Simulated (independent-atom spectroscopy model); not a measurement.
# Simulated characterisation of ThSb

Density 9.317 g/cm³ (from a cell in the Crystallography Open Database); formula mass 354 g/mol; mass fractions Th 65.6 %, Sb 34.4 %.

**X-ray fluorescence.** Simulated primary fluorescence of a thick homogeneous sample (Sherman equation, xraylib cascade cross sections); no secondary enhancement or detector response. Only a fixed set of main lines is modelled (Kα, Kβ; from Sc Lℓ, Lη, Lα, Lβ1-4,6,15, Lγ1-3; from Gd Mα and Mβ, which are rough), and Siegbahn partners within 80 eV are merged at their weighted mean. Lines under 1 keV or 0.3 % are left out.

Conditions: 17.479 keV photons, incidence 30°, take-off 60° from the surface.

```
energy (keV)  assignment  relative intensity  depth (μm)
       2.996    Th Mα1,2                 4.5         1.1
       3.147       Th Mβ                 2.0         1.2
       3.604    Sb Lα1,2                0.44        0.70
      11.118       Th Lℓ                 5.6         3.7
      12.809      Th Lα2                11.2         4.3
      12.968      Th Lα1               100.0         4.4
      14.970      Th Lβ6                 1.9         5.0
      15.619   Th Lβ2,15                26.9         5.2
```

The depth is the 1/e sampling depth of each line in this geometry.

**X-ray optical constants.** With n = 1 − δ + iβ, δ and β are computed by summing Henke factors over the formula unit; they are rough near edges. The attenuation length counts photoabsorption alone, and no critical angle is given where β exceeds 0.3 δ.

| hν (eV) | δ | β | attenuation length (μm) | critical angle (°) |
| --- | --- | --- | --- | --- |
| 70.7 | 3.741e-02 | 5.457e-02 | 0.0256 | – |
| 392.4 | 2.291e-03 | 1.032e-03 | 0.244 | – |
| 1253.6 | 7.038e-04 | 3.505e-04 | 0.225 | – |
| 2984.3 | 1.327e-04 | 2.236e-05 | 1.48 | 0.933 |
| 5610 | 4.585e-05 | 1.145e-05 | 1.54 | 0.549 |
| 5720 | 4.433e-05 | 1.069e-05 | 1.61 | 0.539 |
| 6930.3 | 3.110e-05 | 5.428e-06 | 2.62 | 0.452 |
| 8047.8 | 2.323e-05 | 3.180e-06 | 3.86 | 0.391 |
| 12398.4 | 9.710e-06 | 6.605e-07 | 12.0 | 0.252 |
| 17100 | 4.982e-06 | 3.987e-07 | 14.5 | 0.181 |

The total electron density is 2.24 per Å³.

**Electron-excited X-ray lines.** Line intensities are computed for a thin foil, without absorption or detector efficiency. Only a fixed set of main lines is modelled (Kα, Kβ; from Sc Lℓ, Lη, Lα, Lβ1-4,6,15, Lγ1-3; from Gd Mα and Mβ, which are rough), and Siegbahn partners within 80 eV are merged at their weighted mean. Lines under 0.5 % are left out.

Conditions: 120 keV beam, spectrum up to 20 keV.

| energy (keV) | assignment | relative intensity |
| --- | --- | --- |
| 2.996 | Th Mα1,2 | 100.0 |
| 3.147 | Th Mβ | 58.3 |
| 3.188 | Sb Lℓ | 2.2 |
| 3.437 | Sb Lη | 0.72 |
| 3.604 | Sb Lα1,2 | 57.9 |
| 3.844 | Sb Lβ1 | 25.3 |
| 3.915 | Sb Lβ3,4 | 9.7 |
| 4.101 | Sb Lβ2,15 | 7.3 |
| 4.349 | Sb Lγ1 | 3.2 |
| 4.600 | Sb Lγ2,3 | 2.0 |
| 11.118 | Th Lℓ | 2.5 |
| 12.809 | Th Lα2 | 4.3 |
| 12.968 | Th Lα1 | 37.9 |
| 14.970 | Th Lβ6 | 0.64 |
| 15.619 | Th Lβ2,15 | 8.7 |
| 15.641 | Th Lβ4 | 1.8 |
| 16.202 | Th Lβ1 | 13.2 |
| 16.426 | Th Lβ3 | 1.6 |
| 18.980 | Th Lγ1 | 2.9 |
